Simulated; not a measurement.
Si2BSb:
```xyz
4
Lattice="1.8359 1.0600 6.4011 -1.8359 1.0600 6.4011 0.0000 -2.1200 6.4011" Properties=species:S:1:pos:R:3 pbc="T T T"
B      0.0000     0.0000    18.9999
Sb     0.0000     0.0000     2.1120
Si     0.0000     0.0000     9.8664
Si     0.0000     0.0000    12.2295
```

Relaxed with PBEsol. Special points in fractions of this cell's reciprocal vectors: Γ (0.000, 0.000, 0.000); T (0.500, 0.500, 0.500); H2 (0.815, 0.185, 0.500); H0 (0.500, -0.185, 0.185); L (0.500, 0.000, 0.000); S0 (0.342, -0.342, 0.000); S2 (0.658, 0.000, 0.342); F (0.500, 0.000, 0.500).

**Question.** List the band energies nearest the Fermi level at these points for PBEsol in a plane-wave PAW code.

**Answer.** In eV from the Fermi level; about four levels below and three above (degenerate sets whole), none deeper than 8.9 eV; points with the same levels are listed once.

| k | below | above |
|---|---|---|
| Γ | -8.14 -1.05 -1.05 -0.26 | 0.49 0.49 1.35 |
| T | -0.82 -0.82 -0.09 -0.09 | 2.41 2.92 3.52 3.52 |
| H2 | -5.02 -4.21 -2.82 -2.73 | 0.78 1.33 3.81 |
| L | -4.29 -4.11 -2.45 -2.01 | 1.55 2.03 2.81 |
| S0 | -5.16 -4.13 -3.12 -2.59 | 0.60 2.44 2.68 |
| F | -2.95 -1.50 -1.13 -0.28 | 0.49 1.48 3.28 |

Space group R3m. The start of the workflow was typed in or built on a structure type; neither database checked (COD, Materials Project) lists it. Whether it is the stable phase at ambient conditions was not checked. The PBEsol relaxation kept the symmetry of its start; its stability against distortions is not shown here. The volume moved by 18 % from the start of the relaxation. Its formation energy is positive at this level, so the cell may be metastable or incomplete. Scalar-relativistic: spin–orbit coupling is off unless named, which matters more the heavier the elements.

Potentials: the earlier of the program's two PAW sets. The files were generated under PBE; for other functionals the program regenerates the frozen cores, and for LDA and PBEsol the local potential too.
